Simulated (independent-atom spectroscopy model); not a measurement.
**Simulated characterisation of CeAg₂Ge₂**

Density 8.197 g/cm³ (from a cell in the Crystallography Open Database); formula mass 501 g/mol; mass fractions Ce 28.0 %, Ag 43.1 %, Ge 29.0 %.

**Photon attenuation.** Mixture-rule values, computed from tabulated elemental coefficients (Elam et al. 2002): photoabsorption, coherent and incoherent scattering.

```csv
hν (keV),μ/ρ (cm²/g),half-value layer (mm),photo (%),coherent (%),incoherent (%)
6.45,354.8,0.00238,99.0,1.0,0.0
30,22.94,0.0369,96.8,2.7,0.5
38.8,11.57,0.0731,95.3,3.7,1.0
40,10.66,0.0793,95.1,3.8,1.1
100,1.477,0.572,86.2,6.0,7.8
150,0.5488,1.54,72.5,7.8,19.7
334,0.1374,6.15,30.2,7.0,62.8
356,0.1278,6.62,27.3,6.6,66.0
511,0.09146,9.25,14.9,4.6,80.5
661.7,0.07591,11.1,9.7,3.3,87.0
```

**Electron-excited X-ray lines.** Calculated thin-foil intensities (RBEB ionisation, xraylib yields and rates) for an ideal detector. Only a fixed set of main lines is modelled (Kα, Kβ; from Sc Lℓ, Lη, Lα, Lβ1-4,6,15, Lγ1-3; from Gd Mα and Mβ, which are rough), and Siegbahn partners within 80 eV are merged at their weighted mean. Lines under 0.5 % are left out.

Conditions: 80 keV beam, spectrum up to 40 keV.

```
energy (keV)  assignment  relative intensity
       1.037       Ge Lℓ                 4.9
       1.068       Ge Lη                 1.9
       1.188    Ge Lα1,2               100.0
       1.219      Ge Lβ1                42.2
       1.291    Ge Lβ3,4                 5.5
       2.634       Ag Lℓ                 3.6
       2.806       Ag Lη                 1.1
       2.984    Ag Lα1,2                95.1
       3.151      Ag Lβ1                36.0
       3.223    Ag Lβ3,4                 8.8
       3.256      Ag Lβ6                0.67
       3.348   Ag Lβ2,15                 8.7
       3.520      Ag Lγ1                 3.4
       3.747    Ag Lγ2,3                 1.6
       4.289       Ce Lℓ                 1.6
       4.838    Ce Lα1,2                41.2
       5.263      Ce Lβ1                18.0
       5.276      Ce Lβ4                 2.7
       5.363      Ce Lβ3                 4.1
       5.613   Ce Lβ2,15                 6.7
       6.054      Ce Lγ1                 3.0
       6.335    Ce Lγ2,3                 1.6
       9.876    Ge Kα1,2                66.3
      10.980    Ge Kβ1,3                 9.5
      21.990      Ag Kα2                 7.1
      22.163      Ag Kα1                13.3
      24.932    Ag Kβ1,3                 3.6
      25.456      Ag Kβ2                0.62
      34.279      Ce Kα2                 1.2
      34.720      Ce Kα1                 2.2
```

**X-ray fluorescence.** Calculated with the Sherman equation for a thick sample under monochromatic light: primary fluorescence only, ideal detector. Only a fixed set of main lines is modelled (Kα, Kβ; from Sc Lℓ, Lη, Lα, Lβ1-4,6,15, Lγ1-3; from Gd Mα and Mβ, which are rough), and Siegbahn partners within 80 eV are merged at their weighted mean. Lines under 1 keV or 0.3 % are left out.

Conditions: 30 keV photons, incidence 30°, take-off 60° from the surface.

| energy (keV) | assignment | relative intensity | depth (μm) |
| --- | --- | --- | --- |
| 2.984 | Ag Lα1,2 | 0.58 | 1.3 |
| 3.151 | Ag Lβ1 | 0.30 | 1.5 |
| 9.876 | Ge Kα1,2 | 10.5 | 6.4 |
| 10.980 | Ge Kβ1,3 | 1.8 | 7.9 |
| 21.990 | Ag Kα2 | 52.5 | 17 |
| 22.163 | Ag Kα1 | 100.0 | 17 |
| 24.932 | Ag Kβ1,3 | 30.2 | 19 |
| 25.456 | Ag Kβ2 | 5.2 | 19 |

The depth is the 1/e sampling depth of each line in this geometry.
